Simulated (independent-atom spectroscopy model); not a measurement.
## Ion backscattering of Tb₆Mn₂₃

Material: Tb₆Mn₂₃, density 8.399 g/cm³ (from a DFT-relaxed cell). Simulated ion backscattering from a thin film (Rutherford cross sections with L'Ecuyer screening, mean atomic weights, no energy loss or resonances); ideal resolution, and atoms about as light as the ion give no peak.

Conditions: 1 MeV ⁴He ions, scattering angle 160°.

```
energy (keV)  assignment  relative intensity  kinematic factor  cross section (b/sr)
         753          Mn                57.3            0.7534                  3.38
         907          Tb               100.0            0.9069                  22.6
```

Task: How do the shares of the listed intensity compare with the atomic fractions?

Result: Tb: 63.6 % of the intensity, 20.7 % of the atoms; Mn: 36.4 % of the intensity, 79.3 % of the atoms. The Rutherford cross section grows roughly as Z².
